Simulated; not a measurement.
GaN:
```
CELL_PARAMETERS angstrom
      0.00000     2.24918     2.24918
      2.24918     0.00000     2.24918
      2.24918     2.24918     0.00000
ATOMIC_POSITIONS crystal
  Ga 0.00000 0.00000 0.00000
  N  0.25000 0.25000 0.25000
```

Relaxed with PBEsol.

Q: Decompose the optical modes at the zone centre into irreducible representations, and say which are infrared and Raman allowed.

A: Point group -43m: Γ_opt = T2. Infrared: T2. Raman: T2.

Q: Assign frequencies (DFPT, DFT-PBEsol with PAW potentials; without the LO–TO term).

A: T2 536 cm⁻¹.

Space group F-43m (zinc blende). The PBEsol relaxation kept the symmetry of its start; phonons on a q-mesh show no instability.

Potentials: the earlier of the program's two PAW sets. The files were generated under PBE; for other functionals the program regenerates the frozen cores, and for LDA and PBEsol the local potential too.
